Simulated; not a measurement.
**LiCeBr$_{2}$Cl$_{6}$ in the program, settings compared**

Input:

```yaml
crystal:
  lattice:
    - [0.0, 5.12929, 5.12929]
    - [5.12929, 0.0, 5.12929]
    - [5.12929, 5.12929, 0.0]
  atoms:
    - { symbol: Ce, position: [0.0, 0.0, 0.0] }
    - { symbol: Cl, position: [0.74954, 0.25046, 0.25046] }
    - { symbol: Cl, position: [0.25046, 0.74954, 0.25046] }
    - { symbol: Cl, position: [0.25046, 0.74954, 0.74954] }
    - { symbol: Cl, position: [0.74954, 0.25046, 0.74954] }
    - { symbol: Cl, position: [0.25046, 0.25046, 0.74954] }
    - { symbol: Cl, position: [0.74954, 0.74954, 0.25046] }
    - { symbol: Li, position: [0.5, 0.5, 0.5] }
    - { symbol: Br, position: [0.25, 0.25, 0.25] }
    - { symbol: Br, position: [0.75, 0.75, 0.75] }
  symmetry: { tolerance: 0.0003 }
kpoints:
  mp_grid: { grid: [3, 3, 3], shift: [0, 0, 0] }
magnetization:
  spin_polarized: false
scf:
  occupations: { method: fermi_dirac, width: 0.0128 }
hamiltonian:
  pseudopotentials: { kind: paw }
  xc: r2scan
basis:
  ecutwfc: 500
output:
  forces: true
  stress: true
  eigenvalues: true
```

The command:

```bash
dft run input.yaml --threads 1 --pin off --max-ram 2560MiB --backend cpu --events-out ev --progress --plain --runs-dir out
```

Origin of the cell: a known structure type with other elements, at an estimated volume, so it need not be a known compound.

Output of this run (shortened):

```
Pseudopotentials: kind: paw
Pseudopotential: Ce, paw, valence charge 12, recommended cutoff 500 eV (meta_gga), Ce.paw
Pseudopotential: Cl, paw, valence charge 7, recommended cutoff 500 eV (meta_gga), Cl.paw
Pseudopotential: Li, paw, valence charge 3, recommended cutoff 500 eV (meta_gga), Li.paw
Pseudopotential: Br, paw, valence charge 7, recommended cutoff 500 eV (meta_gga), Br.paw
Functional definition: r2SCAN
  exchange = r2scan_x(k0 = k0, k1 = k1, a1 = a1)
  correlation = r2scan_c
Crystal: 10 atoms, lattice volume = 269.899 Å³
Basis set: ecut = 500 eV, 6855 PW (Γ), exchange–correlation on 216×216×216 points (64 copies of the dense FFT grid, shifted against one another)
Bands: 46, of which v1, the nominal top of the filled ones, is band 36 counted from 1 (35 counted from 0)
[… 14 lines left out …]
Initial density: superposition of atomic densities (chi_scale 0.1, normalization cell, long waves kept (reshape's long-wave potential 0.02 eV rms))
Functional: x = r2scan, c = r2scan; τ floored in thin density (d = 2e-4 eV/Å³)
SCF iter   1: F=—  HF=-18896.859092 eV  Δρ=6.77e-2  dr2=1.29e1  dr2_τ=2.29e-1  defer=1
SCF iter   2: F=—  HF=-18894.406916 eV  Δρ=3.46e-2  dr2=4.35e0  dr2_τ=1.77e-1  defer=8
SCF iter   3: F=—  HF=-18893.395234 eV  Δρ=6.02e-3  dr2=2.18e-1  dr2_τ=1.38e-2  defer=8
SCF iter   4: F=—  HF=-18893.401156 eV  Δρ=3.21e-3  dr2=7.32e-2  dr2_τ=6.59e-3  defer=8
SCF iter   5: F=—  HF=-18893.378395 eV  Δρ=1.48e-3  dr2=9.13e-3  dr2_τ=3.05e-4  defer=8
[… 4 lines left out …]
SCF iter  10: F=—  HF=-18893.369587 eV  Δρ=3.56e-5  dr2=8.79e-6  dr2_τ=5.10e-7  defer=8
SCF iter  11: F=—  HF=-18893.369580 eV  Δρ=9.72e-6  dr2=8.10e-7  dr2_τ=1.58e-8  defer=8
SCF iter  12: F=—  HF=-18893.369581 eV  Δρ=3.53e-6  dr2=1.16e-7  dr2_τ=7.13e-9  defer=8
SCF iter  13: F=—  HF=-18893.369581 eV  Δρ=1.48e-6  dr2=1.77e-8  dr2_τ=1.66e-10  defer=8
SCF iter  14: F=-18893.369580 eV  HF=-18893.369581 eV  Δρ=3.55e-6  dr2=5.09e-8  dr2_τ=2.36e-10
SCF 1 converged in 14 iterations: F = -18893.369580 eV  dr2 = 5.09e-8
SCF converged after 14 iterations
Free energy (F): -18893.369580 eV
Harris-Foulkes:  -18893.369581 eV  (|F-HF|=5.05e-8)
Internal energy: -18893.350237 eV  (E = F + TS)
E sigma→0 (E₀):  -18893.359909 eV
Entropy (-TS):   -0.019343 eV (-1.934 meV/atom)
Fermi energy:    1.690314 eV
--- Per-component energies (eV) ---
  E_band       = -430.234842
  E_kinetic    = 1632.282043
  E_local      = -2815.001542  (includes V_loc(G=0)·N_el)
  E_nonlocal   = 210.943677
  E_hartree    = 877.771101
  E_xc         = -1354.472423
  E_vxc        = -1328.786646  (∫ρ·V_xc dr)
  E_paw        = -14049.445059  (= ΣΔE_a)
  E_vpaw       = 44.306484  (= ΣTr[D̂ρ^β])
  E_aug_tail   = 0.000127  (compensation charges beyond the density's cutoff)
  E_vtau       = 70.483462  (kinetic-family band-sum trace: ∫τ·v_τ [+ j·A + Jᵃ·Aᵃ] dr)
  E_ewald      = -3394.375709
  E_core_change = -1.052452  (= ΣΔE_core)
  E_smearing   = -0.019343  (= −TS)
  Σ components = -18893.369580   (vs F -18893.369580, Δ=0.00e0)
--- Forces (eV/Å), atoms counted from 1 ---
  atom   1  Ce    -0.000000     0.000000    -0.000000
[… 4 lines left out …]
  atom   6  Cl     0.000000     0.000000     0.616509
  atom   7  Cl     0.000000    -0.000000    -0.616509
  atom   8  Li     0.000000    -0.000000     0.000000
  atom   9  Br     0.000000     0.000000     0.000000
  atom  10  Br    -0.000000     0.000000    -0.000000
  max |Σ_I F_I| component: 2.21e-16 eV/Å
--- Stress (GPa, compression-positive) ---
        1.113618       0.000000      -0.000000
       -0.000000       1.113618      -0.000000
       -0.000000       0.000000       1.113618
  P = ⅓ Tr σ = 1.1136 GPa (11.136 kbar)
```

The same input was run again with these changes:

1. `hamiltonian.hubbard` default → { sites: [{ species: Ce, l: f, u_eff: 6.0 }], double_counting: fll }; `kpoints.mp_grid.grid` [3, 3, 3] → [2, 2, 2]
2. `hamiltonian.xc` r2scan → pbe
3. `accuracy` default → low
4. `basis.ecutwfc` 500 → "400 K"; `scf.max_iter` default → 100

```tsv
run	end	SCF iterations	P (GPa)	max force component (eV/Å)	moment (μB)	ΔE(σ→0) (meV/atom)
base	converged	14	1.11	0.617	–	0
1	converged	12	1.40	0.653	–	–
2	converged	10	1.94	0.611	–	–
3	converged	14	1.11	0.616	–	0.00
4	input refused	0	–	–	–	–
```

Energies are compared only where functional, datasets, charge and starting cell are the same.

Not properties of the system: run 1 (too coarse or loose: `kpoints.mp_grid.grid` = [2, 2, 2]).

Caveats of the base run: f shells without a U or exact exchange are poorly placed; no spin polarisation, so a magnetic state may lie lower; no spin-orbit coupling, though heavy elements are present; the k mesh is coarse if the cell is a metal.

Time of the base run: 12 s of wall time on 1 CPU thread(s) of a shared host, from the program's own first density.
